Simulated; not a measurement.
C:
```yaml
crystal:
  lattice:
    - [6.92531, 0.00000, 0.00000]
    - [-3.46266, 5.99750, 0.00000]
    - [0.00000, 0.00000, 26.00000]
  atoms:
    - { symbol: C, position: [0.33333, 0.66667, 0.50000] }
    - { symbol: C, position: [0.66667, 0.33333, 0.50000] }
    - { symbol: C, position: [0.44913, 0.55087, 0.50000] }
    - { symbol: C, position: [0.44913, 0.89826, 0.50000] }
    - { symbol: C, position: [0.10174, 0.55087, 0.50000] }
    - { symbol: C, position: [0.89826, 0.44913, 0.50000] }
    - { symbol: C, position: [0.55087, 0.44913, 0.50000] }
    - { symbol: C, position: [0.55087, 0.10174, 0.50000] }
```
Free-standing layer in the xy plane with vacuum along z and no interaction between images.

Relaxed with r²SCAN+D4. Special points in fractions of this cell's reciprocal vectors: Γ (0.000, 0.000, 0.000); M (0.500, 0.000, 0.000); K (0.333, 0.333, 0.000).

List the band energies nearest the Fermi level at these points for r²SCAN+D4 in a plane-wave PAW code.

In eV from the Fermi level; about four levels below and three above (degenerate sets whole), none deeper than 8.9 eV; points with the same levels are listed once.

```
k                          below           above
-  -----------------------------  --------------
Γ  -3.29 -3.29 -2.98 -2.98 -1.88  3.56 3.75 3.75
M        -2.98 -2.76 -2.47 -0.81  0.85 3.52 4.86
K        -3.08 -2.99 -2.65 -2.65  0.00 0.00 3.46
```

Space group P6/mmm (α-graphyne-type). The layer was typed in or built on a layer type; whether it exists free-standing was not checked. It is flat by the symmetry kept. The r²SCAN+D4 relaxation kept the symmetry of its start; whether a distortion lowers the energy is not shown. The Fermi level of a semimetal is unsure by some 0.05 eV on such meshes.

Potentials: the later of the program's two PAW sets.
